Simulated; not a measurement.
## Formation energy of Ac₃Ru (antiAuCu3 structure)

Computed with an electronic-structure code (plane waves, PAW, 600 eV cutoff): PBEsol, scalar-relativistic, no spin polarisation, 6×6×6 k-mesh, Gaussian smearing of 0.05 eV; PAW files: the program's generated set soft_2.

The cell came from substitution into a structure type; no database entry of this phase was matched, which doesn't show that none exists.

It takes space group Pm-3m (No. 221, cubic). Conventional cell: a = 4.979 Å, b = 4.979 Å, c = 4.979 Å, α = 90.00°, β = 90.00°, γ = 90.00°. Ac (site symmetry 4/mmm) has 8 Ac at 3.52 Å and 4 Ru at 3.52 Å as nearest neighbours. Ru (site symmetry m-3m) has 12 Ac at 3.52 Å as nearest neighbours. (Neighbours are counted to 15 % beyond the shortest distance.)

The elements were computed in their standard states with the same datasets, cutoff and functional (metals past bismuth relaxed, though not below 94.5 % of their measured volumes, the rest of the way estimated from pressure and bulk modulus). Total energies depend on the potentials used, so only differences within one code and one set of settings carry meaning.

Energy of the relaxed cell (4 atoms, smearing extrapolated to zero): -53389.872 eV. Elements, in eV/atom: Ac -15858.377, Ru -5816.505.

What is the formation energy?

[-53389.872 − (3 × -15858.377 + 1 × -5816.505)] / 4 = 0.44 eV/atom, or 43 kJ per mole of atoms.

The value is for 0 K, without zero-point energy. A positive value means that this structure is unstable even against the elements at this level.

With 79 valence electrons in the calculation's cell and no magnetic order, the bands, two electrons each, can't all be full or empty: band theory demands a metal. (Only strong correlation, outside this picture, could make a Mott insulator of it.)

Scalar-relativistic only: spin–orbit splittings of the heavy atoms' levels are missing.

Cost: 5 of the runs behind this (PBEsol single point; inputs of 4 atoms) took 17 to 52 s of wall time each (median 19 s), on 4 threads (processor not recorded). Launch command: `dft run input.yaml --threads 4 --pin off --max-ram 4096MiB --backend cpu --events-out ev --progress --plain --runs-dir out`. The program was a development build.
